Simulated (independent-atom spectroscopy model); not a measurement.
Ba₂Pb: calculated X-ray and electron spectroscopy data

Density 5.817 g/cm³ (from a DFT-relaxed cell); formula mass 482 g/mol; mass fractions Ba 57.0 %, Pb 43.0 %.

**X-ray fluorescence.** Simulated primary fluorescence of a thick homogeneous sample (Sherman equation, xraylib cascade cross sections); no secondary enhancement or detector response. Only a fixed set of main lines is modelled (Kα, Kβ; from Sc Lℓ, Lη, Lα, Lβ1-4,6,15, Lγ1-3; from Gd Mα and Mβ, which are rough), and Siegbahn partners within 80 eV are merged at their weighted mean. Lines under 1 keV or 0.3 % are left out.

Conditions: 15 keV photons, incidence 30°, take-off 60° from the surface.

```csv
energy (keV),assignment,relative intensity,depth (μm)
2.347,"Pb Mα1,2",2.9,1.0
2.444,Pb Mβ,1.2,1.1
4.465,"Ba Lα1,2",6.8,2.0
4.827,Ba Lβ1,4.6,2.3
4.897,"Ba Lβ3,4",2.5,2.4
5.157,"Ba Lβ2,15",1.4,2.6
5.531,Ba Lγ1,0.68,2.1
5.804,"Ba Lγ2,3",0.48,2.0
9.184,Pb Lℓ,4.8,4.3
10.450,Pb Lα2,11.2,5.1
10.551,Pb Lα1,100.0,5.2
12.142,Pb Lβ6,1.7,6.1
12.620,"Pb Lβ2,15",26.2,6.4
```

The depth is the 1/e sampling depth of each line in this geometry.

**Photoelectron survey.** Peak areas are calculated for a homogeneous solid (computed cross sections, dipole angular factors, TPP-2M paths, tabulated binding energies of the elements, no chemical shifts). The TPP-2M gap parameter is set to 0, which shortens the paths if the solid is an insulator. At this photon energy non-dipole terms are ignored and TPP-2M is extrapolated. Listed are full shells bound by more than 14 eV, with kinetic energy above 150 eV and area above 1 % of the strongest (a doublet is listed only if both partners pass the cuts on binding and kinetic energy, and then whole if its stronger partner passes 1 %); Auger lines and the 2s levels of N, O and F are left out, and shallow levels are bands in real solids.

Conditions: photon energy 2984.3 eV, 54.7° between source and analyser.

Peaks as binding energy (eV) (assignment, relative intensity): 14.8 (Ba 5p3/2, 3.7), 17.0 (Ba 5p1/2, 2.0), 18.1 (Pb 5d5/2, 7.0), 20.7 (Pb 5d3/2, 5.2), 30.3 (Ba 5s, 2.2), 83.3 (Pb 5p3/2, 7.4), 89.9 (Ba 4d5/2, 19.0), 92.6 (Ba 4d3/2, 13.5), 106.4 (Pb 5p1/2, 3.5), 136.9 (Pb 4f7/2, 23.3), 141.7 (Pb 4f5/2, 18.6), 147.0 (Pb 5s, 3.2), 178.6 (Ba 4p3/2, 24.6), 192.0 (Ba 4p1/2, 13.0), 253.5 (Ba 4s, 11.5), 412.2 (Pb 4d5/2, 53.5), 434.3 (Pb 4d3/2, 38.1), 643.5 (Pb 4p3/2, 32.8), 761.9 (Pb 4p1/2, 13.8), 780.5 (Ba 3d5/2, 96.8), 795.7 (Ba 3d3/2, 68.1), 891.8 (Pb 4s, 10.6), 1063.0 (Ba 3p3/2, 88.7), 1137.0 (Ba 3p1/2, 44.4), 1293.0 (Ba 3s, 31.8), 2484.0 (Pb 3d5/2, 100.0), 2586.0 (Pb 3d3/2, 60.5).

**X-ray optical constants.** Calculated from Henke scattering factors for independent atoms, n = 1 − δ + iβ; rough below about 100 eV and near edges. The attenuation length counts photoabsorption alone, and no critical angle is given where β exceeds 0.3 δ.

```
hν (eV)          δ          β  attenuation length (μm)  critical angle (°)
    170  1.405e-02  1.650e-03                    0.352                9.60
    277  3.474e-03  1.729e-03                    0.206                   –
  392.4  2.102e-03  1.416e-03                    0.178                   –
  524.9  1.390e-03  8.532e-04                    0.220                   –
    940  5.937e-04  5.030e-04                    0.209                   –
   1690  2.680e-04  9.665e-05                    0.604                   –
   1740  2.540e-04  8.803e-05                    0.644                   –
   5740  2.601e-05  6.314e-06                     2.72               0.413
 8047.8  1.457e-05  2.088e-06                     5.87               0.309
 9251.7  1.109e-05  1.264e-06                     8.44               0.270
```

The total electron density is 1.41 per Å³.
